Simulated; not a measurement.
A: ZnSnN₂ (space group Pna2_1), a = 5.8336 Å, b = 6.7131 Å, c = 5.4667 Å, α = 90.00°, β = 90.00°, γ = 90.00°
B: NiMoP (space group P-62m), a = 5.7942 Å, b = 5.7942 Å, c = 3.7081 Å, α = 90.00°, β = 90.00°, γ = 120.00°
C: Ta5Si3 (space group I4/mcm), a = 6.504 Å, b = 6.504 Å, c = 11.814 Å, α = 90.00°, β = 90.00°, γ = 90.00°

Scan: energy against volume (even scaling of the relaxed cell, symmetry kept). All come from one method, each on a k mesh of its own. All were relaxed with their symmetry unable to fall. NiMoP is run without spin polarisation. Spin-orbit coupling is left out. Ta5Si3 is run without spin polarisation. This structure of ZnSnN2 comes from the Materials Project and wasn't matched to a measured cell, so whether it has been observed is unchecked.

Problem. Order them by bulk modulus at fixed cell shape (fitted) (lowest first) at the level PBEsol (plane waves to 420 eV, PAW, scalar-relativistic).

Solution. A (147 GPa), C (228 GPa), B (265 GPa)

(Under strain, the slope of the energy per volume gives the stress and its curvature an elastic modulus.)
